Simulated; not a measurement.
## Mn₃AgN (Pm-3m): electronic heat capacity from the density of states

Computed with an electronic-structure code, DFT PBE, scalar-relativistic, plane waves, PAW.

Cutoff 420 eV; k points 10×10×10 on the computed 5-atom cell (Γ-centred); Gaussian smearing, width 0.10 eV; collinear spin from starting moments 3.18 3.18 3.18 0 0 μB.

Relaxed cell: Pm-3m, a = 3.994 Å, b = 3.994 Å, c = 3.994 Å, α = 90.00°, β = 90.00°, γ = 90.00°, 5 atoms in the primitive cell. Whether it is the stable form of this composition wasn't checked.

The density of states at the Fermi level is 2.055 states/eV in the cell of 5 atoms (1 formula unit; both spins, tetrahedra on a 15×15×15 mesh). The run ends with a moment of 9.90 μB a cell (largest on a site 2.89 μB), and the figure is for this state; a paramagnetic sample can have a quite different one. Another magnetic order, if the compound takes it, can change N(E_F) and the shape of the cell a good deal, and may open a gap, where γ is close to zero.

**Question.** What Sommerfeld coefficient does this give?

**Answer.** Per formula unit N(E_F) = 2.055 states/eV. γ = (π²/3) k_B² N(E_F) N_A = 2.357 mJ/(mol K²) per state/eV, so γ = 4.8 mJ/(mol K²), a mole of formula units. This is the bare band result: a measured γ of the same phase and magnetic order is as a rule larger by a factor 1 + λ from phonons and spin fluctuations. N(E_F) at one energy is sensitive to the mesh where the density of states has sharp peaks.

The run saw a state lower than the one given here. Moments started parallel, and an antiferromagnetic order may lie lower.

Only this magnetic start was tried.

Cost: 1 run of about 1.3 core-minutes, on Arm Neoverse V2 (shared hosts).